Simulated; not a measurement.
Relaxed CaTiO3 (cubic perovskite):

```
CaTiO3
1.0
    3.84142     0.00000     0.00000
    0.00000     3.84142     0.00000
    0.00000     0.00000     3.84142
Ca Ti O
1 1 3
Direct
  0.00000   0.00000   0.00000
  0.50000   0.50000   0.50000
  0.00000   0.50000   0.50000
  0.50000   0.50000   0.00000
  0.50000   0.00000   0.50000
```

Level of theory: PBEsol (plane waves to 420 eV, PAW, scalar-relativistic). k mesh 7×7×7 (Γ-centred), Fermi-Dirac smearing 0.05 eV. CaTiO3 is run without spin polarisation. CaTiO3 was relaxed with its symmetry unable to fall. The PAW data are the program's earlier set. This is a high-temperature form of CaTiO3.

One atom of the cell was then moved (with its periodic images), all else fixed, and the forces (eV/Å) came out as:

```csv
atom,Fx,Fy,Fz
Ca1,-0.175,0.189,-0.175
Ti2,-0.275,1.391,-0.275
O3,1.270,1.239,-0.262
O4,-0.262,1.239,1.270
O5,-0.558,-4.058,-0.558
```

### Question
Which atom was moved, and by which vector (Å)?

### Answer
O5, by (0.22, 0.22, 0.22), 0.38 Å in all.

(A displaced cell: forces are minus the slopes of the energy, force constants its curvatures, and phonons follow from these.)
